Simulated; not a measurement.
## Na2HgS2: settings compared

input.yaml:

```yaml
crystal:
  lattice:
    - [0.0, 0.0, 5.793051]
    - [6.551347, 0.0, 0.0]
    - [3.275673, 6.046123, -2.896525]
  atoms:
    - { symbol: S, position: [0.8996, 0.2877, 0.7992] }
    - { symbol: S, position: [0.1004, 0.7123, 0.2008] }
    - { symbol: S, position: [0.6004, 0.0869, 0.2008] }
    - { symbol: S, position: [0.3996, 0.9131, 0.7992] }
    - { symbol: Na, position: [0.14885, 0.19605, 0.2977] }
    - { symbol: Na, position: [0.85115, 0.80395, 0.7023] }
    - { symbol: Na, position: [0.35115, 0.49375, 0.7023] }
    - { symbol: Na, position: [0.64885, 0.50625, 0.2977] }
    - { symbol: Hg, position: [0.25, 0.0, 0.0] }
    - { symbol: Hg, position: [0.75, 0.0, 0.0] }
  symmetry: { tolerance: 0.0003 }
kpoints:
  mp_grid: { grid: [4, 4, 4], shift: [0, 0, 0] }
magnetization:
  spin_polarized: false
scf:
  occupations: { method: fermi_dirac }
hamiltonian:
  pseudopotentials: { kind: paw }
  xc: pbe
basis:
  ecutwfc: 420
output:
  forces: true
  stress: true
  eigenvalues: true
  write_density: true
  write_potential: true
  elf: true
  volumetric_format: npy
```

Launch command:

```bash
dft run input.yaml --threads 1 --pin off --max-ram 2560MiB --backend cpu --events-out ev --progress --plain --runs-dir out
```

Origin of the cell: a known structure type with other elements, at an estimated volume, so it need not be a known compound.

The smearing width isn't typed, so it takes its default of 0.1 eV.

Output of this run (shortened):

```
SCF iter   1: F=—  HF=-37181.862773 eV  Δρ=1.65e-3  dr2=6.99e-3  defer=1
SCF iter   2: F=—  HF=-37181.860947 eV  Δρ=9.55e-4  dr2=2.53e-3  defer=2
SCF iter   3: F=—  HF=-37181.861216 eV  Δρ=2.34e-4  dr2=3.44e-4  defer=2
SCF iter   4: F=—  HF=-37181.861173 eV  Δρ=1.06e-4  dr2=5.12e-5  defer=2
SCF iter   5: F=—  HF=-37181.861108 eV  Δρ=2.97e-5  dr2=4.21e-6  defer=2
SCF iter   6: F=—  HF=-37181.861109 eV  Δρ=9.91e-6  dr2=3.39e-7  defer=2
SCF iter   7: F=-37181.861109 eV  HF=-37181.861109 eV  Δρ=2.89e-6  dr2=2.91e-8
SCF 1 converged in 7 iterations: F = -37181.861109 eV  dr2 = 2.91e-8
SCF converged after 7 iterations
Free energy (F): -37181.861109 eV
Harris-Foulkes:  -37181.861109 eV  (|F-HF|=1.78e-8)
Internal energy: -37181.859359 eV  (E = F + TS)
E sigma→0 (E₀):  -37181.860234 eV
Entropy (-TS):   -0.001751 eV (-0.175 meV/atom)
Fermi energy:    6.795291 eV
--- Per-component energies (eV) ---
  E_band       = -1917.076898
  E_kinetic    = 2150.517717
  E_local      = -14800.213740  (includes V_loc(G=0)·N_el)
  E_nonlocal   = 717.661248
  E_hartree    = 6083.102898
  E_xc         = -998.699437
  E_vxc        = -1092.928858  (∫ρ·V_xc dr)
  E_paw        = -23342.055392  (= ΣΔE_a)
  E_vpaw       = -1058.331285  (= ΣTr[D̂ρ^β])
  E_aug_tail   = 0.001796  (compensation charges beyond the density's cutoff)
  E_ewald      = -6992.174449
  E_smearing   = -0.001751  (= −TS)
  Σ components = -37181.861109   (vs F -37181.861109, Δ=0.00e0)
--- Forces (eV/Å), atoms counted from 1 ---
  atom   1  S      5.151761    -5.099689    -0.000000
  atom   2  S     -5.151761     5.099689     0.000000
  atom   3  S      5.151761     5.099690     0.000000
[… 2 lines left out …]
  atom   6  Na    -0.072715    -0.053112    -0.000000
  atom   7  Na     0.072715    -0.053112    -0.000000
  atom   8  Na    -0.072715     0.053112     0.000000
  atom   9  Hg     0.000000     0.000000     0.000000
  atom  10  Hg    -0.000000     0.000000     0.000000
  max |Σ_I F_I| component: 8.88e-16 eV/Å
--- Stress (GPa, compression-positive) ---
       14.806311       0.000000       0.000000
        0.000000      13.307160      -0.000001
        0.000000      -0.000001      27.693823
  P = ⅓ Tr σ = 18.6024 GPa (186.024 kbar)
```

The same input was run again with these changes:

1. `scf.n_extra_bands` default → 4
2. `scf.n_extra_bands` default → 1; `scf.occupations.method` fermi_dirac → tetrahedron; `basis.ecutwfc` 420 → "58.8 Ry"
3. `total_charge` default → -1; `scf.lower_state_search` default → "off"
4. `basis.ecutwfc` 420 → "700 eV"; `hamiltonian.xc` pbe → rpbe; `total_charge` default → 1

```json
{"run": "base", "end": "converged", "SCF iterations": "7", "P (GPa)": "18.60", "max force component (eV/Å)": "5.152", "moment (μB)": "–", "ΔE(σ→0) (meV/atom)": "0"}
{"run": "1", "end": "converged", "SCF iterations": "7", "P (GPa)": "18.60", "max force component (eV/Å)": "5.152", "moment (μB)": "–", "ΔE(σ→0) (meV/atom)": "0.00"}
{"run": "2", "end": "converged", "SCF iterations": "7", "P (GPa)": "18.60", "max force component (eV/Å)": "5.151", "moment (μB)": "–", "ΔE(σ→0) (meV/atom)": "-1.17"}
{"run": "3", "end": "converged", "SCF iterations": "9", "P (GPa)": "–", "max force component (eV/Å)": "5.249", "moment (μB)": "–", "ΔE(σ→0) (meV/atom)": "–"}
{"run": "4", "end": "converged", "SCF iterations": "9", "P (GPa)": "–", "max force component (eV/Å)": "4.741", "moment (μB)": "–", "ΔE(σ→0) (meV/atom)": "–"}
```

Energies are compared only where functional, datasets, charge and starting cell are the same.

Caveats of the base run: no spin-orbit coupling, though heavy elements are present; the given cell is far from equilibrium, with atoms too close or a volume far off.

Run 2: forces and stress under tetrahedra may miss the slope of the energy.
Run 3: charged cell with a uniform background, whose pressure depends on convention; no moments, though an odd count or open d shells may carry them; the k mesh is coarse if the cell is a metal.
Run 4: charged cell with a uniform background, whose pressure depends on convention; forces of this functional can be a tenth off on datasets made under PBE; no moments, though an odd count or open d shells may carry them; the k mesh is coarse if the cell is a metal.

Time of the base run: 11 s on 1 thread of Intel(R) Xeon(R) Platinum 8488C (Sapphire Rapids), with other jobs on the host, peak memory 0.58 GiB, from the program's own first density.
